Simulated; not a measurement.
**CaIrO$_{3}$: reading a single point**

```xyz
10
Lattice="1.5604 4.9163 0.0000 1.5604 -4.9163 0.0000 0.0000 0.0000 -7.2633" Properties=species:S:1:pos:R:3 pbc="T T T"
Ca    1.5604   -2.4554   -0.0944
Ca    1.5604    2.4554   -3.7261
Ir    1.5604   -4.9143   -5.5274
Ir    1.5604    4.9143   -1.8957
O     1.5604    4.1835   -0.0576
O     1.5604   -4.1835   -3.6893
O     1.5604    1.2658   -5.8713
O     1.5604   -1.2658   -2.2396
O     1.5604    1.2296   -1.5056
O     1.5604   -1.2296   -5.1373
```

Single point with PBE, no spin polarisation. Cutoff 420 eV, PAW datasets, 9×9×4 Γ-centred k mesh, fermi-dirac filling (width 0.1 eV).

Forces: The largest is on Ir3 (and as large on other atoms): 0.71 eV/Å, components (0.00, 0.37, 0.61). It makes 171° with the line to a nearest neighbour, O5 at 1.94 Å, pointing away from it.
Electronic structure: It is a metal, with about 6.5 states/eV a cell as the mean within 0.25 eV of the Fermi level, mostly Ir d (55 %) and O p (41 %).
Formation energy: -1.66 eV an atom against the elements' usual phases (free molecules for gases, crystals otherwise, with no correction for O₂ or N₂), so it is bound against them; other compounds may still compete. Relaxing would lower it.
Stress: The pressure is 8.4 GPa (compression positive), so with the atoms held at these fractions the cell would first expand. The principal stresses 5.6, 7.2, 12.5 GPa differ, so its shape would change too.
Contacts: Ir–O at 1.94 Å: least valence density 1.00 e/Å³ and ELF 0.25 there. Ca–O at 2.32 Å: least valence density 0.29 e/Å³ and ELF 0.10 there. These are pseudo-fields; inside the PAW spheres they differ from the all-electron ones.

Origin: a database entry at a rescaled volume. Caveats: many states at the Fermi level without spin polarisation, so a magnetic state may lie lower; correlation that this level lacks may open a gap in such a compound.

The run behind this (10 atoms in its input) took 74 s of wall time on one thread (processor not recorded). The program was a development build.
